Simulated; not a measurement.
AlIr (CsCl type)

```xyz
4
Lattice="5.9381 0.0000 0.0000 2.9691 2.9691 0.0000 0.0000 0.0000 2.9691" Properties=species:S:1:pos:R:3 pbc="T T T"
Al     0.0000     0.0000     0.0000
Al     2.9691     0.0000     0.0000
Ir     1.4845     1.4845     1.4845
Ir     4.4536     1.4845     1.4845
```

The atoms are displaced by Q × the pattern below (from a DFPT mode at M = (0.5, 0.5, 0.0), largest move 1; Q in Å), at fixed cell. It is one choice among 2 degenerate patterns. (q is in reciprocal vectors of the primitive cell; the cell shown is doubled to hold the pattern.)

```tsv
atom	x	y	z
Al1	0.000	1.000	0.000
Al2	0.000	-1.000	0.000
Ir3	-0.134	0.000	0.000
Ir4	0.134	0.000	0.000
```

All values below come from LDA (plane waves to 420 eV, PAW, scalar-relativistic). k mesh 16×16×16 (Γ-centred), Fermi-Dirac smearing 0.05 eV. The energy includes the smearing's −TS. With partly filled bands, energies and forces of such displacements shift with the k mesh and the smearing. AlIr is run without spin polarisation. AlIr was relaxed with its symmetry unable to fall. Spin-orbit coupling is left out, though Ir is heavy. This structure of AlIr comes from the Materials Project and wasn't matched to a measured cell, so whether it has been observed is unchecked. ΔE is measured from the undisplaced structure.

The scan covers Q from -0.100 to 0.100 Å in 13 points.

Problem. Which space group does the distorted structure have?

Solution. Cmmm (No. 65), lowered from Pm-3m.

Problem. What is the energy change at Q = 0.100 Å?

Solution. 138 meV/cell.

Problem. What harmonic wavenumber does the curvature at Q = 0 give?

Solution. 349 cm⁻¹.

(A displaced cell: forces are minus the slopes of the energy, force constants its curvatures, and phonons follow from these.)
